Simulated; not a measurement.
BaAl2 (cubic Laves, MgCu2 type)

```
CELL_PARAMETERS angstrom
      0.00000     4.25405     4.25405
      4.25405     0.00000     4.25405
      4.25405     4.25405     0.00000
ATOMIC_POSITIONS crystal
  Ba 0.00000 0.00000 0.00000
  Ba 0.25000 0.25000 0.25000
  Al 0.62500 0.62500 0.62500
  Al 0.12500 0.62500 0.62500
  Al 0.62500 0.62500 0.12500
  Al 0.62500 0.12500 0.62500
```

The slice is a {100} plane (indices of the conventional cell) through the point (0.625, 0.625, 0.125) (fractional), spanned by u = [100] and v = [0 1 -1] in vectors of this cell: u (6.02 Å) and v (6.02 Å, at 90° to u). It covers one period; positions are fractions (u, v).

Method: r2SCAN (plane waves to 500 eV, PAW, scalar-relativistic). k mesh 10×10×10. Near the nuclei the fields are pseudised (PAW); where an atom keeps semicore shells as valence, they peak there. BaAl2 was relaxed with its symmetry unable to fall. This structure of BaAl2 comes from the Materials Project and wasn't matched to a measured cell, so whether it has been observed is unchecked.

Question: What is the valence density on the shortest Al–Al line in this plane (3.01 Å), at its midpoint?

Answer: 0.18 e/Å³.

Question: What is the ELF at the midpoint of the shortest Al–Al line in this plane (3.01 Å)?

Answer: 0.66.

Question: The ELF has a maximum in the middle third of the Al–Al line. Where, and how high?

Answer: 0.68, 1.2 Å from Al.

Question: Predict the map of the electron localisation function (ELF) on the slice.

Answer: 
```
|xxxx  **%%%%**--..              ..--**%%%%**  xx|
|    ==##%%##++::    ..::::::..    ::++##%%##==  |
|==++##%%%%**==..  ..--++**++--..  ..==**%%%%##++|
|%%%%%%%%##++::....::**%%%%%%**::....::++##%%%%%%|
|%%%%%%##**==::  ..==##@@@@@@##==..  ::==**##%%%%|
|%%%%####++==..  ..==%%@@@@@@%%==..  ..==++####%%|
|%%%%%%##**==::  ..==##@@@@@@##==..  ::==**##%%%%|
|%%%%%%%%##++::....::**%%%%%%**::....::++##%%%%%%|
|==++##%%%%**==..  ..--++**++--..  ..==**%%%%##++|
|    ==##%%##++::    ..::::::..    ::++##%%##==  |
|xxxx  **%%%%**--..              ..--**%%%%**  xx|
|xxxx  ++%%%%**==..              ..==**%%%%++  xx|
|xxxx  **%%%%**--..              ..--**%%%%**  xx|
|    ==##%%##++::    ..::::::..    ::++##%%##==  |
|==++##%%%%**==..  ..--++**++--..  ..==**%%%%##++|
|%%%%%%%%##++::....::**%%%%%%**::....::++##%%%%%%|
|%%%%%%##**==::  ..==##@@@@@@##==..  ::==**##%%%%|
|%%%%####++==..  ..==%%@@@@@@%%==..  ..==++####%%|
|%%%%%%##**==::  ..==##@@@@@@##==..  ::==**##%%%%|
|%%%%%%%%##++::....::**%%%%%%**::....::++##%%%%%%|
|==++##%%%%**==..  ..--++**++--..  ..==**%%%%##++|
|    ==##%%##++::    ..::::::..    ::++##%%##==  |
|xxxx  **%%%%**--..              ..--**%%%%**  xx|
|xxxx  ++%%%%**==..              ..==**%%%%++  xx|
```
Scale: ten equal steps from 0.02 (start of ' ') to 0.80 (end of '@'), in the order ' .:-=+*#%@'. Values: electron localisation function (ELF). The map has 24 points along u (two characters each, u = 0 at the left) and 24 along v (v = 0 in the bottom row). Points within 0.5 Å of a nucleus are blanked (x), as the pseudised field means little there.
